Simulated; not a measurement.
A run. Input:

Input:
```yaml
crystal:
  lattice:
    - [2.7207580771, 0.0, 0.0]
    - [-1.3603790385, 2.3562456123, 0.0]
    - [0.0, 0.0, 4.2951603926]
  atoms:
    - { symbol: Ru, position: [0.6666666667, 0.3333333333, 0.75] }
    - { symbol: Ru, position: [0.3333333333, 0.6666666667, 0.25] }
kpoints:
  mp_grid: { grid: [17, 17, 10] }
  band_path:
    path:
      - [[0.0, 0.0, 0.0], [0.5, 0.0, 0.0], [0.3333333333, 0.3333333333, 0.0], [0.0, 0.0, 0.0], [0.0, 0.0, 0.5], [0.5, 0.0, 0.5], [0.3333333333, 0.3333333333, 0.5], [0.0, 0.0, 0.5]]  # Γ-M-K-Γ-A-L-H-A
      - [[0.5, 0.0, 0.5], [0.5, 0.0, 0.0]]  # L-M
      - [[0.3333333333, 0.3333333333, 0.5], [0.3333333333, 0.3333333333, 0.0]]  # H-K
    npoints: 12
basis: { xc_grid: 2 }
hamiltonian:
  xc: pbe
  pseudopotentials: { paw: { folder: ./paw }, kind: paw }
scf:
  n_extra_bands: 8
  convergence: { dr2_threshold: 0.0000000001 }
  occupations: { method: gaussian, width: 0.1 }
checkpoint: { write: metal.run }
output:
  forces: true
  stress: true
  eigenvalues: true
  cutoff_correction: 700 eV
  dos:
    e_range: [-15.0, 12.0]
    de: 0.05
    nscf_kmesh: { grid: [26, 26, 15] }
    projected: { site_lists: { cell: [Ru] } }
```

Output (shortened):

```
Pseudopotential: Ru, paw, valence charge 16
Functional definition: PBE
Crystal: 2 atoms, lattice volume = 27.535 Å³
Basis set: ecut = 420 eV, 537 PW (Γ), exchange–correlation on 40×40×60 points (8 copies of the dense FFT grid, shifted against one another)
Bands: 24, of which v1, the nominal top of the filled ones, is band 16 counted from 1 (15 counted from 0)
Symmetry: 24 space group operations
Space group: P63/mmc (ITA 194), of the structure as read, at distance tolerance 3.0e-5 Å
k-points: 198 of 2890
SCF iter   1: F=—  HF=-11758.730475 eV  |F-HF|=—  |Δ(HF+E_count)|=         —  Δρ=1.22e-1  dr2=3.98e0  ethr=3.10e-3  ⟨swp⟩=5.0  Hψ=19834  notcnv=0  defer=21
preconditioner: auto → none
SCF iter   2: F=—  HF=-11757.885408 eV  |F-HF|=—  |Δ(HF+E_count)|=   8.45e-1  Δρ=7.14e-2  dr2=1.36e0  ethr=3.10e-3  ⟨swp⟩=2.9  Hψ=9039  notcnv=0  defer=621
SCF iter   3: F=—  HF=-11757.465888 eV  |F-HF|=—  |Δ(HF+E_count)|=   4.20e-1  Δρ=4.48e-3  dr2=3.21e-3  ethr=3.10e-3  ⟨swp⟩=2.1  Hψ=6799  notcnv=0  defer=621
SCF iter   4: F=—  HF=-11757.466149 eV  |F-HF|=—  |Δ(HF+E_count)|=   2.61e-4  Δρ=4.26e-4  dr2=1.41e-5  ethr=1.00e-5  ⟨swp⟩=2.4  Hψ=9155  notcnv=0  defer=585
SCF iter   5: F=—  HF=-11757.466131 eV  |F-HF|=—  |Δ(HF+E_count)|=   1.77e-5  Δρ=1.21e-4  dr2=2.65e-6  ethr=4.41e-8  ⟨swp⟩=2.8  Hψ=7299  notcnv=0  defer=585
SCF iter   6: F=—  HF=-11757.466130 eV  |F-HF|=—  |Δ(HF+E_count)|=   8.77e-7  Δρ=2.52e-5  dr2=8.57e-8  ethr=8.30e-9  ⟨swp⟩=2.2  Hψ=6592  notcnv=0  defer=585
SCF iter   7: F=—  HF=-11757.466130 eV  |F-HF|=—  |Δ(HF+E_count)|=   3.44e-8  Δρ=2.80e-6  dr2=1.20e-9  ethr=2.68e-10  ⟨swp⟩=2.7  Hψ=7613  notcnv=0  defer=585
SCF iter   8: F=-11757.466130 eV  HF=-11757.466130 eV  |F-HF|=0.00e0  |Δ(HF+E_count)|=  1.76e-10  Δρ=1.47e-7  dr2=2.71e-12  ethr=1.00e-12  ⟨swp⟩=9.1  Hψ=21585  notcnv=0
SCF 1 converged in 8 iterations: F = -11757.466130 eV  dr2 = 2.71e-12
NSCF: frozen V_eff on 111 k-points
NSCF: frozen V_eff on 560 k-points
SCF converged after 8 iterations
Free energy (F): -11757.466130 eV
Harris-Foulkes:  -11757.466130 eV  (|F-HF|=0.00e0)
Internal energy: -11757.454356 eV  (E = F + TS)
E sigma→0 (E₀):  -11757.460243 eV
Entropy (-TS):   -0.011774 eV (-5.887 meV/atom)
Estimated correction to a cutoff of 700 eV: -0.005985 eV
Fermi energy:    22.943646 eV
--- Per-component energies (eV) ---
  E_band       = -124.000405
  E_kinetic    = 919.502616
  E_local      = -2568.541533  (includes V_loc(G=0)·N_el)
  E_nonlocal   = 824.769669
  E_hartree    = 850.941211
  E_xc         = -339.884613
  E_vxc        = -429.810787  (∫ρ·V_xc dr)
  E_paw        = -7002.836204  (= ΣΔE_a)
  E_vpaw       = -571.804139  (= ΣTr[D̂ρ^β])
  E_aug_tail   = 0.001256  (compensation charges beyond the density's cutoff)
  E_ewald      = -4441.406758
  E_smearing   = -0.011774  (= −TS)
  E_closure    = 0.000000  (closes the sum)
  Σ components = -11757.466130   (vs F -11757.466130, Δ=0.00e0)
  [band-id]    e_kinetic+e_local+e_nonlocal+2·e_hartree+e_vxc+e_vpaw+e_augmentation_tail = -124.000496   (vs E_band -124.000405, Δ=-9.09e-5)
--- Forces (eV/Å), atoms counted from 1 ---
  atom   1  Ru     0.00000000     0.00000000     0.00000000
  atom   2  Ru     0.00000000     0.00000000     0.00000000
  max |Σ_I F_I| component: 4.63e-18 eV/Å
--- Stress (GPa, compression-positive) ---
       -0.006436       0.000000       0.000000
        0.000000      -0.006436       0.000000
        0.000000       0.000000      -0.002924
  P = ⅓ Tr σ = -0.0053 GPa (-0.053 kbar)
--- Band table (eV; the first three rows and the last of 198) ---
  k-point 0: bands = ["-50.1887", "-49.9932", "-20.6474", "-19.7589", "-19.7589", "-19.5937", "-19.5937", "-19.5466", "15.0206", "16.8274", "20.3753", "20.3753", "20.5740", "21.0469", "21.0469", "21.5439", "21.5439", "24.0835", "24.0835", "24.2279", …
  k-point 1: bands = ["-50.1840", "-49.9980", "-20.6216", "-19.7549", "-19.7549", "-19.5978", "-19.5978", "-19.5748", "15.1318", "16.8641", "20.3057", "20.3057", "20.5185", "20.9807", "20.9807", "21.7004", "21.7004", "23.8491", "24.0904", "24.0904", …
  k-point 2: bands = ["-50.1703", "-50.0121", "-20.5465", "-19.7433", "-19.7433", "-19.6564", "-19.6096", "-19.6096", "15.4529", "16.9620", "20.1840", "20.1840", "20.3703", "20.8081", "20.8081", "22.0741", "22.0741", "22.9330", "24.0817", "24.0817", …
  k-point 197: bands = ["-49.9803", "-49.9803", "-20.4245", "-20.4245", "-20.1537", "-20.1537", "-19.7380", "-19.7380", "18.2305", "18.2305", "18.9586", "18.9586", "20.2455", "20.2455", "21.7970", "21.7970", "24.1459", "24.1459", "30.9017", "30.9017", …
```

Cost: roughly 21 core-seconds on shared cores.

Space group P6_3/mmc (hcp (Mg type)). The cell was relaxed with PBE under the symmetry of its start. No spin polarisation was allowed. Scalar-relativistic: spin–orbit coupling is off unless named, which matters more the heavier the elements.

Potentials: the earlier of the program's two PAW sets.

The program is a plane-wave DFT code.
